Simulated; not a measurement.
**Stress against strain in CuAu$_{3}$**

```xyz
4
Lattice="3.9800 0.0000 0.0000 0.0000 3.9800 0.0000 0.0000 0.0000 3.9800" Properties=species:S:1:pos:R:3 pbc="T T T"
Cu    0.0000    0.0000    0.0000
Au    0.0000    1.9900    1.9900
Au    1.9900    0.0000    1.9900
Au    1.9900    1.9900    0.0000
```

Atoms are numbered in the order listed.

The geometry is COD entry 1510492, unchecked; take it as a test cell.

Spin–orbit coupling is left out, though it moves levels of the heavy atoms by tenths of an eV or more.

These are results of DFT, LDA, all-electron LAPW, scalar-relativistic, not measurements.

Settings: a Γ-centred 9×9×9 k mesh, Fermi–Dirac smearing of 0.05 eV, basis error target 1 meV/atom, no spin polarisation.

The strain is applied along the Cartesian axes of the cell as listed (the other components stay zero). Fractional coordinates are held (clamped ions).

σ is the change of stress from the unstrained cell, whose pressure is -5.62 GPa (positive in compression); in σ tension is positive, so slopes are stress–strain coefficients at that pressure. In a metal the k mesh adds noise.

Only quantities that a quadratic follows smoothly over the whole series are listed; rougher ones are left out.

```
    εzz  σzz (GPa)  σxx (GPa)
-0.0200      -3.85      -3.18
 0.0000       0.00       0.00
 0.0100       1.77       1.45
 0.0200       3.47       2.79
```

Q: Fit the series and read off the stiffness at zero strain.

A: Least-squares fits y = p0 + p1 x + p2 x² to the rows give σzz (GPa): p1 = 183, p2 = -460; σxx (GPa): p1 = 149, p2 = -490. So C11 = 183 GPa and C12 = 149 GPa, which gives B = (C11 + 2 C12)/3 = 160 GPa.

Q: One run, at εzz = -0.0100, is withheld. Predict its row.

A: The fits give -1.88, -1.54; the run gave -1.85, -1.54.

Time and hardware: 5 timed runs behind this (inputs of 4 atoms) took 1.7 to 5.5 min of wall time each (median 5.2 min), on one thread of Arm Neoverse N1 or Intel Xeon Platinum 8488C (Sapphire Rapids). Launch command: `dft run input.yaml --threads 1 --pin off --max-ram 4096MiB --backend cpu --events-out ev --progress --plain --runs-dir out`. The hosts were shared with other jobs. The program was a development build.
